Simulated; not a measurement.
ZrZn2:
```xyz
6
Lattice="0.0000 3.6772 3.6772 3.6772 0.0000 3.6772 3.6772 3.6772 0.0000" Properties=species:S:1:pos:R:3 pbc="T T T"
Zr     1.8386     1.8386     1.8386
Zr     0.0000     0.0000     0.0000
Zn     2.7579     4.5965     2.7579
Zn     4.5965     4.5965     4.5965
Zn     4.5965     2.7579     2.7579
Zn     2.7579     2.7579     4.5965
```
The run started spin-polarised and ended ferromagnetic, with 2.22 μB per cell.

Relaxed with r²SCAN. Special points in fractions of this cell's reciprocal vectors: Γ (0.000, 0.000, 0.000); X (0.500, 0.000, 0.500); U (0.625, 0.250, 0.625); K (0.375, 0.375, 0.750); L (0.500, 0.500, 0.500); W (0.500, 0.250, 0.750).

Q: List the band energies nearest the Fermi level at these points for the unnamed program at the r²SCAN level (PAW).

A: In eV from the Fermi level; about four levels below and three above (degenerate sets whole), none deeper than 8.9 eV; points with the same levels are listed once.

```tsv
k	below	above
Γ ↑	-2.00 -2.00 -2.00 -1.64 -1.64 -1.64	3.14 3.43 3.43 3.43
X ↑	-2.64 -2.64 -0.54 -0.54	0.44 0.44 2.18 2.18
U ↑	-1.08 -0.74 -0.26 -0.24	0.63 1.39 1.82
L ↑	-1.19 -1.19 -0.72 -0.72 -0.67	2.44 2.44 2.98
W ↑	-1.30 -1.30 -0.74 -0.74	0.38 0.38 1.87 1.87
Γ ↓	-1.72 -1.72 -1.72 -0.79 -0.79 -0.79	3.83 3.83 4.32 4.32 4.32
X ↓	-2.55 -2.55 -2.33 -2.33	0.74 0.74 1.13 1.13
U ↓	-4.19 -2.64 -1.86 -0.34	0.08 0.75 1.03
L ↓	-2.59 -2.59 -1.96 -0.83 -0.83	0.62 0.62 0.88
W ↓	-3.79 -3.79 -0.66 -0.66	0.32 0.32 1.22 1.22
```

Space group Fd-3m (cubic Laves (MgCu2 type)). The workflow started from a Materials Project entry (that database holds measured and hypothetical structures alike); the Crystallography Open Database files this formula in space group No. 227, but the cells were not matched. Whether it is the stable phase at ambient conditions was not checked. The cell was relaxed with r²SCAN under the symmetry of its start; its stability against distortions is not shown here. Spin order of the final state: ferromagnetic, chosen from 4 collinear starts compared on coarse meshes (ties went to the first, and starts can fall back to one state), not a proven ground state. Other orbital occupations within this spin state were not tried. Spin–orbit coupling is left out wherever it is not named.

Potentials: the later of the program's two PAW sets.
